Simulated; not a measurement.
### Question
Gd (hcp (Mg type), P6_3/mmc) is relaxed with DFT-PBE+D3(BJ) with PAW potentials. What lattice parameters of the conventional cell result?

### Answer
a = 3.541 Å, c = 5.659 Å.

These are the values of the symmetrised cell.

Its a lies over 2 % below tabulated measurements. This is no change of valence as between α- and γ-cerium: the moments of about 7.5 μB per atom fit the usual half-filled 4f shell.

The PBE+D3(BJ) relaxation kept the symmetry of its start, as lowered by the spin order. Spin order of the final state: antiferromagnetic, chosen from 5 collinear starts compared on coarse meshes (ties went to the first, and starts can fall back to one state), not a proven ground state. Textbook magnetic order: ferromagnetic. The 4f shell is in the valence, and the state reached may lie above the lowest one. No Hubbard U is applied. The pairwise dispersion correction was not fitted to metals. Point labels and valley counts follow the cell and symmetry of the run, lower than the named group. Axis ratios of metals converge slowly with the k-mesh, so a and c are less sure than the volume. Spin–orbit coupling is left out wherever it is not named.

Potentials: the later of the program's two PAW sets.
